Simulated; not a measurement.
ReC:
```
CELL_PARAMETERS angstrom
      2.66948     0.00000     0.00000
      0.00000     2.66948     0.00000
      0.00000     0.00000     2.66948
ATOMIC_POSITIONS crystal
  Re 0.00000 0.00000 0.00000
  C  0.50000 0.50000 0.50000
```

Relaxed with PBEsol. Special points in fractions of this cell's reciprocal vectors: Γ (0.000, 0.000, 0.000); X (0.000, 0.500, 0.000); M (0.500, 0.500, 0.000); R (0.500, 0.500, 0.500).

### Question
List the band energies nearest the Fermi level at these points for PBEsol (plane waves, PAW).

### Answer
In eV from the Fermi level; about four levels below and three above (degenerate sets whole), none deeper than 8.9 eV; points with the same levels are listed once.

| k | below | above |
|---|---|---|
| Γ | -6.13 -6.13 -0.22 -0.22 -0.22 | 1.71 1.71 1.71 |
| X | -5.04 -4.19 -4.19 | 2.19 3.61 6.51 6.51 |
| M | -5.07 -5.06 -5.06 -1.10 -1.10 | 1.05 2.86 4.39 |
| R | -8.27 | 4.64 4.64 7.38 7.38 7.38 |

Space group Pm-3m (CsCl type). The cell is a constructed one: a structure type filled with these elements; neither database checked (COD, Materials Project) lists it. Whether it is the stable phase at ambient conditions was not checked. Symmetry was held in the PBEsol relaxation. At this level the phase is dynamically unstable (imaginary phonons). The run is not spin-polarised. Scalar-relativistic: spin–orbit coupling is off unless named, which matters more the heavier the elements.

Potentials: the earlier of the program's two PAW sets. The files were generated under PBE; for other functionals the program regenerates the frozen cores, and for LDA and PBEsol the local potential too.
